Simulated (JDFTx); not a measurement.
NiPt(001) slab cut from bulk NiPt (space group P4/mmm, indices of the conventional cell, lattice of the Materials Project entry mp-945, not re-optimised): 3 atoms in 3 planes, a 1x1 cell of 7.34 Å² (|a| = 2.710, |b| = 2.710 Å), 3.5 Å between the outermost planes, Ni outermost, slab composition Ni2Pt, cell height 19.6 Å, 10×10×1 k mesh, Fermi smearing 0.004 Ha, spin-polarised from a ferromagnetic start. Whether this polymorph is the ambient one wasn't checked.

Profiles through the double layer of this slab, charged, in linear PCM (GLSSA13), water, 2 M NaF; PBE, GBRV ultrasoft potentials, plane waves to 20/100 Ha, JDFTx (a modified build). z is the height above the outermost atoms, φ the plane-averaged electrostatic potential energy of an electron (zero in the bulk liquid), ρ_b the bound charge of solvent and ions, s the cavity shape function (0 in the solid, 1 in the liquid).

```tsv
z (Å)	n (e/Å³)	s	φ (eV)	ρ_b (10⁻³ e/Å³)
0.84	0.1563	0.00	-3.655	-0.01
1.30	0.0409	0.00	-1.141	-0.81
1.77	0.0121	0.01	-0.179	-6.40
2.24	0.0037	0.26	-0.018	0.10
2.70	0.0012	0.90	-0.011	1.16
3.17	0.0004	1.00	-0.008	0.40
3.64	0.0001	1.00	-0.007	0.12
4.10	0.0000	1.00	-0.005	0.03
4.57	0.0000	1.00	-0.004	0.01
5.04	0.0000	1.00	-0.003	0.00
5.50	0.0000	1.00	-0.003	0.00
5.97	0.0000	1.00	-0.002	0.00
6.44	0.0000	1.00	-0.002	0.00
6.90	0.0000	1.00	-0.001	0.00
7.37	0.0000	1.00	-0.001	0.00
7.84	0.0000	1.00	-0.001	0.00
```

Problem. Is the electrode positively or negatively charged, and roughly by how much?

Solution. Positively: σ = 4.0 μC/cm² per face. The liquid's bound charge is of the opposite sign overall, and far from the surface φ decays with the screening length (2.1 Å).
